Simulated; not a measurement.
MgO (CsCl type, Pm-3m) under volume change, HSE06 in a plane-wave PAW code, scaled uniformly.

```tsv
V (Å³/atom)	E − E(relaxed) (meV/atom)	P (GPa)	gap on the k-mesh (eV)
8.176	42.5	18.19	5.29
8.446	17.9	11.17	4.92
8.715	4.3	5.15	4.57
8.985	0.0	-0.01	4.24
9.254	3.9	-4.45	3.94
9.524	14.6	-8.27	3.66
9.793	31.4	-11.55	3.39
```

Q: What does a third-order Birch–Murnaghan fit give for V₀, B₀ and B′?

A: V₀ = 8.98 Å³/atom, B₀ = 159 GPa, B′ = 4.1.

Q: How does the gap respond to pressure near equilibrium?

A: dE_g/d ln V ≈ -10.5 eV, so dE_g/dP = −(dE_g/d ln V)/B₀ ≈ 66 meV/GPa (for the gap sampled on this mesh).

This is a known high-pressure phase of the composition, computed here without temperature and at pressures from about -12 to 18 GPa, far below those at which it is stable. Symmetry was held in the HSE06 relaxation; whether a distortion lowers the energy is not shown.

Potentials: the later of the program's two PAW sets.
